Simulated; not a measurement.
Co₃Ge₂:
```xyz
5
Lattice="3.9021 0.0000 0.0000 -1.9511 3.3793 0.0000 0.0000 0.0000 4.8386" Properties=species:S:1:pos:R:3 pbc="T T T"
Co     1.9511     1.1264     1.1730
Co     1.9511     1.1264     3.6656
Co     0.0000     0.0000     2.4193
Ge     0.0000     0.0000     0.0000
Ge     0.0000     2.2529     2.4193
```
The run started spin-polarised and ended with the Co moments ferromagnetically aligned.

Relaxed with r²SCAN. Special points in fractions of this cell's reciprocal vectors: Γ (0.000, 0.000, 0.000); M (0.500, 0.000, 0.000); K (0.333, 0.333, 0.000); A (0.000, 0.000, 0.500); L (0.500, 0.000, 0.500); H (0.333, 0.333, 0.500).

List the band energies nearest the Fermi level at these points for DFT-r²SCAN with PAW potentials.

In eV from the Fermi level; about four levels below and three above (degenerate sets whole), none deeper than 8.9 eV; points with the same levels are listed once.

```tsv
k	below	above
Γ ↑	-1.58 -1.58 -1.03 -1.03 -0.62	0.29 2.37 2.37
M ↑	-1.38 -1.37 -1.08 -0.49	1.09 2.68 4.50
K ↑	-1.36 -1.06 -0.77 -0.42	1.72 1.81 1.92
A ↑	-1.26 -1.26 -1.18 -1.18	1.25 2.96 3.58 3.58
L ↑	-1.60 -1.23 -1.08 -0.76	0.63 1.90 2.75
H ↑	-1.34 -1.11 -0.86 -0.83	0.15 5.86 6.86
Γ ↓	-1.19 -1.19 -0.35 -0.16 -0.16	1.19 1.19 1.70
M ↓	-0.69 -0.50 -0.20 -0.08	0.70 0.85 1.06
K ↓	-0.99 -0.97 -0.57 -0.24	0.14 0.67 0.75
A ↓	-1.37 -1.37 -1.17 -1.17 -0.75	0.12 0.12 0.39 0.39
L ↓	-0.85 -0.41 -0.29 -0.14	0.58 0.69 1.95
H ↓	-0.73 -0.43 -0.25 -0.23	0.26 0.79 1.02
```

Space group P-6m2. The first step of the workflow began from a Materials Project structure, measured or hypothetical; the Crystallography Open Database copy checked does not list it. Its standing as an ambient phase is unchecked. The r²SCAN relaxation kept the symmetry of its start; whether a distortion lowers the energy is not shown. Magnetic state: ferromagnetic, the only order run, not a proven ground state. Other orbital occupations within this spin state were not tried. For itinerant 3d metals, meta-GGAs of the SCAN family and hybrids are commonly reported to give too large moments. Point labels follow the cell of the run. Spin–orbit coupling is left out wherever it is not named.

Potentials: the later of the program's two PAW sets.
